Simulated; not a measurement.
MgSe:
```yaml
crystal:
  lattice:
    - [0.00000, 2.75411, 2.75411]
    - [2.75411, 0.00000, 2.75411]
    - [2.75411, 2.75411, 0.00000]
  atoms:
    - { symbol: Mg, position: [0.50000, 0.50000, 0.50000] }
    - { symbol: Se, position: [0.00000, 0.00000, 0.00000] }
```

x, y and z are the axes in which the lattice vectors are written.

Task: Give the high-frequency dielectric tensor and the Born effective charge tensors of the independent atoms from DFPT, DFT-PBE with PAW potentials.

Result: 
ε∞:
```
6.62  0.00  0.00
0.00  6.62  0.00
0.00  0.00  6.62
```
Z* of atom 1 (Mg), rows: field, columns: displacement, in e:
```
2.48  0.00  0.00
0.00  2.48  0.00
0.00  0.00  2.48
```
Z* of atom 2 (Se), rows: field, columns: displacement, in e:
```
-2.48   0.00   0.00
 0.00  -2.48   0.00
 0.00   0.00  -2.48
```

Static charges for comparison (Bader): Mg1 +1.64, Se2 -1.64 e. Born charges measure polarisation by displacement and can exceed these by far.

Space group Fm-3m (rock salt). Symmetry was held in the PBE relaxation; phonons on a q-mesh show no instability. The volume moved by -28 % from the start of the relaxation. Scalar-relativistic: spin–orbit coupling is off unless named, which matters more the heavier the elements.

Potentials: the later of the program's two PAW sets.
